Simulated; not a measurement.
RbCl (rock salt, Fm-3m) at seven volumes, HSE06 (plane waves, PAW), scaled uniformly. One row is withheld.

```
V (Å³/atom)  P (GPa)  gap on the k-mesh (eV)
-----------  -------  ----------------------
33.591          1.80                    6.51
34.699          1.09                    6.39
35.806          0.50                    6.28
36.913          0.00                    6.18
38.021         -0.41                    6.08
39.128             ?                       ?
40.236         -1.04                    5.90
```

### Question
Fit the shown pressures and predict the withheld one.

### Answer
P = (3/2)B₀(x^(7/2) − x^(5/2))[1 + (3/4)(B′ − 4)(x − 1)] with x = (V₀/V)^(2/3). Least squares on the six rows gives V₀ = 36.920 Å³/atom, B₀ = 15.0 GPa, B′ = 5.03. At V = 39.128, x = 0.9620 and P = -0.75 GPa. The run itself gave -0.75 GPa.

### Question
Do the same for the gap.

### Answer
A parabola in y = ln(V/V₀) gives E_g = 6.18 + (-3.4)y + (2)y² eV; at y = 0.0581 that is 5.99 eV. The run gave 5.99 eV.

The cell was relaxed with HSE06 under the symmetry of its start. Spin–orbit coupling is left out wherever it is not named.

Potentials: the later of the program's two PAW sets.
